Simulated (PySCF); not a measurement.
## C5H8O (SMILES C1=CCOCC1): properties at several levels of theory

```csv
quantity,value,level,conditions
dipole moment,1.28 D,"CAM-B3LYP/def2-TZVP, PySCF",[1]
dipole moment,1.09 D,"PBE/def2-TZVP, PySCF",[1]
highest occupied level,-8.41 eV,"CAM-B3LYP/def2-TZVP, PySCF",[1]
highest occupied level,-5.73 eV,"PBE/def2-TZVP, PySCF",[1]
mean static polarisability,60.6 bohr³,"CAM-B3LYP/def2-TZVP, PySCF",[1]
mean static polarisability,63.0 bohr³,"PBE/def2-TZVP, PySCF",[1]
orbital gap,9.92 eV,"CAM-B3LYP/def2-TZVP, PySCF",[1]
orbital gap,5.09 eV,"PBE/def2-TZVP, PySCF",[1]
```

[1] gas phase, geometry B3LYP-D3(BJ)/def2-SVP.

Read each number with its level of theory.
